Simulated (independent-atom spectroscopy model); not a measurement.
## X-ray reflectivity of Fe / HfN / La / Bi₂Se₃ / Si

Model calculation of the specular X-ray reflectivity by Parratt recursion with Névot-Croce roughness and Henke factors; no beam divergence or background; θ is the grazing angle of incidence, not 2θ. Photon energy 8047.8 eV; layers from the top.

```
 layer  density (g/cm³)  thickness (nm)  roughness of its top (nm)
    Fe             7.09            2.07                       0.42
   HfN            13.64            19.5                        0.3
    La             5.94            11.9                       0.11
Bi₂Se₃             6.73            4.63                       0.18
    Si             2.33       substrate                       0.97
```

(θ (°), log₁₀ R): (0.080, -0.02), (0.110, -0.02), (0.140, -0.03), (0.170, -0.04), (0.200, -0.05), (0.230, -0.06), (0.260, -0.07), (0.290, -0.08), (0.320, -0.09), (0.350, -0.11), (0.380, -0.13), (0.410, -0.16), (0.440, -0.23), (0.470, -0.40), (0.500, -0.93), (0.530, -1.16), (0.560, -1.05), (0.590, -1.31), (0.620, -2.37), (0.650, -1.98), (0.680, -1.67), (0.710, -1.85), (0.740, -2.26), (0.770, -2.89), (0.800, -3.86), (0.830, -2.58), (0.860, -2.31), (0.890, -2.44), (0.920, -2.93), (0.950, -3.66), (0.980, -3.34), (1.010, -3.09), (1.040, -3.05), (1.070, -3.22), (1.100, -3.53), (1.130, -3.49), (1.160, -3.26), (1.190, -3.21), (1.220, -3.35), (1.250, -3.71), (1.280, -4.31), (1.310, -3.75), (1.340, -3.30), (1.370, -3.17), (1.400, -3.30), (1.430, -3.72), (1.460, -4.84), (1.490, -4.53), (1.520, -3.76), (1.550, -3.43)

The reflectivity stays below one half from 0.47° on. Away from its ends the grid shows 7 minima deeper than 0.02 in log₁₀ R, and log₁₀ R is -3.4 at 1.55°. Above the critical angle this step would barely resolve the fastest fringes.
